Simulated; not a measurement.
MgS (rock salt)

```yaml
crystal:
  lattice:
    - [0.00000, 5.12917, 5.12917]
    - [2.56459, 0.00000, 2.56459]
    - [2.56459, 2.56459, 0.00000]
  atoms:
    - { symbol: Mg, position: [0.25000, 0.50000, 0.50000] }
    - { symbol: Mg, position: [0.75000, 0.50000, 0.50000] }
    - { symbol: S, position: [0.00000, 0.00000, 0.00000] }
    - { symbol: S, position: [0.50000, 0.00000, 0.00000] }
```

The atoms are displaced by Q × the pattern below (from a DFPT mode at L = (0.5, 0.0, 0.0), largest move 1; Q in Å), at fixed cell. It is one choice among 2 degenerate patterns. (q is in reciprocal vectors of the primitive cell; the cell shown is doubled to hold the pattern.)

```json
[
 {"atom": "S3", "x": "0.285", "y": "-0.520", "z": "0.805"},
 {"atom": "S4", "x": "-0.285", "y": "0.520", "z": "-0.805"}
]
```

Atoms not listed stay in place.

Level of theory: LDA (plane waves to 420 eV, PAW, scalar-relativistic). k mesh 11×11×11 (Γ-centred), Fermi-Dirac smearing 0.05 eV. E stands for the smeared free energy. MgS was relaxed with its symmetry unable to fall. The relaxation of MgS began in Pnma and ended in this group. ΔE is measured from the undisplaced structure.

```json
[
 {"Q (Å)": "-0.100", "ΔE (meV/cell)": "41.0"},
 {"Q (Å)": "-0.067", "ΔE (meV/cell)": "18.1"},
 {"Q (Å)": "-0.033", "ΔE (meV/cell)": "4.5"},
 {"Q (Å)": "0.000", "ΔE (meV/cell)": "0.0"},
 {"Q (Å)": "0.033", "ΔE (meV/cell)": "4.5"},
 {"Q (Å)": "0.067", "ΔE (meV/cell)": "18.1"},
 {"Q (Å)": "0.100", "ΔE (meV/cell)": "41.0"}
]
```

Problem. Which DFPT wavenumber at L = (0.5, 0.0, 0.0) belongs to this mode?
A) 368 cm⁻¹
B) 300 cm⁻¹
C) 186 cm⁻¹

Solution. C, 186 cm⁻¹. The curvature of the scan gives 186 cm⁻¹

(For displaced atoms, the force is minus the slope of the energy, and its curvature is a force constant, which sets phonon frequencies.)
